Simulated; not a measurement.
A starting guess for SiB₂Mo₅:

```
CELL_PARAMETERS angstrom
     -3.00500     3.00500     5.52450
      3.00500    -3.00500     5.52450
      3.00500     3.00500    -5.52450
ATOMIC_POSITIONS crystal
  Mo 0.80410 0.30410 0.83060
  Mo 0.30410 0.47350 0.50000
  Mo 0.47350 0.97350 0.16940
  Mo 0.97350 0.80410 0.50000
  Mo 0.69590 0.52650 0.50000
  Mo 0.19590 0.69590 0.16940
  Mo 0.02650 0.19590 0.50000
  Mo 0.52650 0.02650 0.83060
  Mo 0.00000 0.00000 0.00000
  Mo 0.50000 0.50000 0.00000
  B  0.87500 0.37500 0.25000
  B  0.37500 0.12500 0.50000
  B  0.12500 0.62500 0.75000
  B  0.62500 0.87500 0.50000
  Si 0.25000 0.25000 0.00000
  Si 0.75000 0.75000 0.00000
```

What pressure and largest force component does LDA (plane waves, PAW) find here?

-6.5 GPa and 0.22 eV/Å.

Cell and atoms are relaxed under the start's symmetry. What changes?

The volume shrinks by 2.3 % and the energy changes by -8 meV/atom; space group I4/mcm. Structure at the end of this first relaxation, on a coarse k-mesh:
```
CELL_PARAMETERS angstrom
     -2.98263     2.98263     5.47920
      2.98263    -2.98263     5.47920
      2.98263     2.98263    -5.47920
ATOMIC_POSITIONS crystal
  Mo 0.80329 0.30329 0.82751
  Mo 0.30329 0.47577 0.50000
  Mo 0.47577 0.97577 0.17249
  Mo 0.97577 0.80329 0.50000
  Mo 0.69671 0.52423 0.50000
  Mo 0.19671 0.69671 0.17249
  Mo 0.02423 0.19671 0.50000
  Mo 0.52423 0.02423 0.82751
  Mo 0.00000 0.00000 0.00000
  Mo 0.50000 0.50000 0.00000
  B  0.87860 0.37860 0.25720
  B  0.37860 0.12140 0.50000
  B  0.12140 0.62140 0.74280
  B  0.62140 0.87860 0.50000
  Si 0.25000 0.25000 0.00000
  Si 0.75000 0.75000 0.00000
```

The workflow started from an entry of the Crystallography Open Database (COD). Whether it is the stable phase at ambient conditions was not checked. The cell was relaxed with LDA under the symmetry of its start; its stability against distortions is not shown here. No spin polarisation was allowed.

Potentials: the later of the program's two PAW sets.
